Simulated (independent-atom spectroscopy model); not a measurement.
Peak areas are calculated for a homogeneous solid (computed cross sections, dipole angular factors, TPP-2M paths, tabulated binding energies of the elements, no chemical shifts). The TPP-2M gap parameter is set to 0, which shortens the paths if the solid is an insulator. At this photon energy non-dipole terms are ignored and TPP-2M is extrapolated. Listed are full shells bound by more than 14 eV, with kinetic energy above 150 eV and area above 1 % of the strongest (a doublet is listed only if both partners pass the cuts on binding and kinetic energy, and then whole if its stronger partner passes 1 %); Auger lines and the 2s levels of N, O and F are left out, and shallow levels are bands in real solids. Conditions: photon energy 2984.3 eV, 60° between source and analyser; density 6.706 g/cm³.

Q: Which composition gives this spectrum?

| binding energy (eV) | relative intensity |
| --- | --- |
| 16.9 | 2.7 |
| 17.7 | 1.9 |
| 23.1 | 3.8 |
| 24.4 | 2.0 |
| 43.8 | 2.9 |
| 66.2 | 6.9 |
| 68.0 | 3.7 |
| 73.5 | 9.2 |
| 110.8 | 7.0 |
| 122.9 | 3.3 |
| 155.8 | 9.9 |
| 157.7 | 6.9 |
| 298.8 | 28.3 |
| 310.6 | 15.0 |
| 392.0 | 16.3 |
| 443.9 | 20.8 |
| 451.4 | 14.6 |
| 665.3 | 29.2 |
| 703.2 | 15.2 |
| 827.2 | 12.6 |
| 852.7 | 47.0 |
| 870.0 | 24.6 |
| 1008.6 | 34.0 |
| 2080.0 | 100.0 |
| 2156.0 | 49.8 |
| 2373.0 | 27.5 |

In this model the signal per atom, relative to the largest, is 0.583 for the peak at 665.3, 1.00 for the peak at 2080.0, 0.470 for the peak at 852.7.

A. Y₁₁In₉Ni₄
B. Y₁₂InNi₆
C. YIn₂Ni₉
D. Y₂InNi₂

A: D. Assignments: 16.9 In 4d5/2, 17.7 In 4d3/2, 23.1 Y 4p3/2, 24.4 Y 4p1/2, 43.8 Y 4s, 66.2 Ni 3p3/2, 68.0 Ni 3p1/2, 73.5 In 4p, 110.8 Ni 3s, 122.9 In 4s, 155.8 Y 3d5/2, 157.7 Y 3d3/2, 298.8 Y 3p3/2, 310.6 Y 3p1/2, 392.0 Y 3s, 443.9 In 3d5/2, 451.4 In 3d3/2, 665.3 In 3p3/2, 703.2 In 3p1/2, 827.2 In 3s, 852.7 Ni 2p3/2, 870.0 Ni 2p1/2, 1008.6 Ni 2s, 2080.0 Y 2p3/2, 2156.0 Y 2p1/2, 2373.0 Y 2s. Intensity over signal per atom gives In 29.2/0.583 ≈ 50, Y 100.0/1.00 ≈ 100, Ni 47.0/0.470 ≈ 100, in the ratio 1 : 2 : 2.
